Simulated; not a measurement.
The relaxed structure here is a generated cell of TaGe2: the first start was made by placing the elements on the sites of a structure type, and the end was not matched to a known phase here, so it may be hypothetical.

A relaxed structure of TaGe$_{2}$. Level of theory: r2SCAN (plane waves to 500 eV, PAW, scalar-relativistic).

```cif
data_Ge4Ta2
_chemical_formula_sum 'Ge4 Ta2'
_space_group_name_H-M_alt 'P 1'
_space_group_IT_number 1
_cell_length_a 5.68861
_cell_length_b 5.68861
_cell_length_c 5.68861
_cell_angle_alpha 90.000
_cell_angle_beta 90.000
_cell_angle_gamma 90.000
loop_
_space_group_symop_operation_xyz
  'x, y, z'
loop_
_atom_site_label
_atom_site_type_symbol
_atom_site_fract_x
_atom_site_fract_y
_atom_site_fract_z
_atom_site_occupancy
Ge1 Ge 0.75000 0.75000 0.75000 1
Ge2 Ge 0.75000 0.25000 0.25000 1
Ge3 Ge 0.25000 0.75000 0.25000 1
Ge4 Ge 0.25000 0.25000 0.75000 1
Ta1 Ta 0.00000 0.00000 0.00000 1
Ta2 Ta 0.50000 0.50000 0.50000 1
```

Question: Determine the symmetry and give the standard cell with its independent sites.

Answer: Space group Pn-3m, origin choice 1 (No. 224); a = b = c = 5.689 Å, α = β = γ = 90.00°

| atom | site | symmetry | x | y | z |
|---|---|---|---|---|---|
| Ge | 4c | .-3m | 0.7500 | 0.7500 | 0.7500 |
| Ta | 2a | -43m | 0.0000 | 0.0000 | 0.0000 |

This is the AFLOW prototype A2B_cP6_224_b_a (C3, as in Cu2O).

Question: Give the shortest distances between elements (the closest pairs, up to four, under 3.6 Å).

Answer: Ge–Ta 2.46 Å.

```yaml
volume_per_atom: 30.68 Å³
band_gap: zero (metallic)
Density of states at the Fermi level: about 0.64 states/eV/atom (0.05 eV Fermi–Dirac broadening, 8×8×8 k-mesh)
```

No spin polarisation in the result.

The run could not lose the symmetry of its start, so the end can be a saddle point.

All atoms sit on sites fixed by symmetry, so only the cell could relax.
